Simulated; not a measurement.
BeS (rock salt, Fm-3m) under volume change, DFT-HSE06 with PAW potentials, scaled uniformly.

```json
[
 {"V (Å³/atom)": "11.130", "E − E(relaxed) (meV/atom)": "41.5", "P (GPa)": "13.01"},
 {"V (Å³/atom)": "11.497", "E − E(relaxed) (meV/atom)": "(withheld)", "P (GPa)": "(withheld)"},
 {"V (Å³/atom)": "11.864", "E − E(relaxed) (meV/atom)": "4.2", "P (GPa)": "3.73"},
 {"V (Å³/atom)": "12.231", "E − E(relaxed) (meV/atom)": "0.0", "P (GPa)": "0.01"},
 {"V (Å³/atom)": "12.598", "E − E(relaxed) (meV/atom)": "3.8", "P (GPa)": "-3.22"},
 {"V (Å³/atom)": "12.965", "E − E(relaxed) (meV/atom)": "(withheld)", "P (GPa)": "(withheld)"},
 {"V (Å³/atom)": "13.332", "E − E(relaxed) (meV/atom)": "31.0", "P (GPa)": "-8.44"}
]
```

What belongs in the gaps?


- 11.497, E − E(relaxed) (meV/atom): 17.5
- 11.497, P (GPa): 8.04
- 12.965, E − E(relaxed) (meV/atom): 14.4
- 12.965, P (GPa): -6.02

What does a third-order Birch–Murnaghan fit give for V₀, B₀ and B′?

V₀ = 12.23 Å³/atom, B₀ = 115 GPa, B′ = 3.8.

A made-up cell: these elements were put on the sites of a structure type; neither database checked (COD, Materials Project) lists it. COD files the formula under space group No. 216, so this cell is another polymorph or a model. Whether it is the stable phase at ambient conditions was not checked. The HSE06 relaxation kept the symmetry of its start; its stability against distortions is not shown here.

Potentials: the later of the program's two PAW sets.
